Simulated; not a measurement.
Relaxed-ion elastic tensor of O (α-O2, C2/m) in GPa (Voigt order), the unnamed program at the PBE+D3(BJ) level (PAW); density 1.78 g/cm³, 14.95 Å³ per atom.

|  | 1 | 2 | 3 | 4 | 5 | 6 |
|---|---|---|---|---|---|---|
| 1 | 5.0 | 4.0 | 1.1 | 0.0 | -0.2 | 0.0 |
| 2 | 4.0 | 6.8 | 1.5 | 0.0 | 0.1 | 0.0 |
| 3 | 1.1 | 1.5 | 8.9 | 0.0 | -0.6 | 0.0 |
| 4 | 0.0 | 0.0 | 0.0 | 1.4 | 0.0 | 0.2 |
| 5 | -0.2 | 0.1 | -0.6 | 0.0 | 0.7 | 0.0 |
| 6 | 0.0 | 0.0 | 0.0 | 0.2 | 0.0 | 4.4 |

**Question.** Is the crystal mechanically stable?

**Answer.** Yes: the smallest eigenvalue of C is 0.6 GPa.

**Question.** Work out the Voigt, Reuss and Hill averages.

**Answer.** K_V = 3.8, K_R = 3.5, K_H = 3.6; G_V = 2.2, G_R = 1.2, G_H = 1.7 GPa.

**Question.** Give Young's modulus, Poisson's ratio, Pugh's ratio and the universal anisotropy index.

**Answer.** E = 9KG/(3K + G) = 4.5 GPa; ν = 0.29; K/G = 2.10 (ductile by the Pugh limit of 1.75); A_U = 5G_V/G_R + K_V/K_R − 6 = 4.23.

**Question.** Estimate the sound speeds and the Debye temperature.

**Answer.** v_l = √((K + 4G/3)/ρ) = 1830 m/s, v_t = √(G/ρ) = 987 m/s, mean 1100 m/s; Θ = (h/k)(3n/4πV)^(1/3) v_m = 133 K.

The PBE+D3(BJ) relaxation kept the symmetry of its start, as lowered by the spin order. The final state is antiferromagnetic, chosen from 5 collinear starts compared on coarse meshes (ties went to the first, and starts can fall back to one state), not a proven ground state. Textbook magnetic order: antiferromagnetic. The substance is a gas or liquid at ambient conditions; this is its low-temperature solid. No Hubbard U is applied.

Potentials: the later of the program's two PAW sets.
